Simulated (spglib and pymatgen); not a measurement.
Space group I-42m (No. 121); a = 5.269 Å, b = 5.269 Å, c = 10.592 Å, α = 90.00°, β = 90.00°, γ = 90.00°

```csv
atom,site,symmetry,x,y,z
Zn,2a,-42m,0.0000,0.0000,0.0000
Cu,4d,-4..,0.0000,0.5000,0.2500
Ge,2b,-42m,0.0000,0.0000,0.5000
S,8i,..m,0.2572,0.2572,0.1273
```

**Question.** List all atoms of the conventional cell.

**Answer.** 16 atoms, in fractional coordinates:

```json
[
 {"atom": "Zn", "x": "0.0000", "y": "0.0000", "z": "0.0000"},
 {"atom": "Zn", "x": "0.5000", "y": "0.5000", "z": "0.5000"},
 {"atom": "Cu", "x": "0.0000", "y": "0.5000", "z": "0.2500"},
 {"atom": "Cu", "x": "0.0000", "y": "0.5000", "z": "0.7500"},
 {"atom": "Cu", "x": "0.5000", "y": "0.0000", "z": "0.2500"},
 {"atom": "Cu", "x": "0.5000", "y": "0.0000", "z": "0.7500"},
 {"atom": "Ge", "x": "0.0000", "y": "0.0000", "z": "0.5000"},
 {"atom": "Ge", "x": "0.5000", "y": "0.5000", "z": "0.0000"},
 {"atom": "S", "x": "0.2428", "y": "0.2428", "z": "0.6273"},
 {"atom": "S", "x": "0.2428", "y": "0.7572", "z": "0.3727"},
 {"atom": "S", "x": "0.2572", "y": "0.2572", "z": "0.1273"},
 {"atom": "S", "x": "0.2572", "y": "0.7428", "z": "0.8727"},
 {"atom": "S", "x": "0.7428", "y": "0.2572", "z": "0.8727"},
 {"atom": "S", "x": "0.7428", "y": "0.7428", "z": "0.1273"},
 {"atom": "S", "x": "0.7572", "y": "0.2428", "z": "0.3727"},
 {"atom": "S", "x": "0.7572", "y": "0.7572", "z": "0.6273"}
]
```

The structure is the DFT-relaxed one (GGA, GGA+U or r2SCAN) of Materials Project entry mp-6408. Analysis: spglib and pymatgen, 0.01 Å.
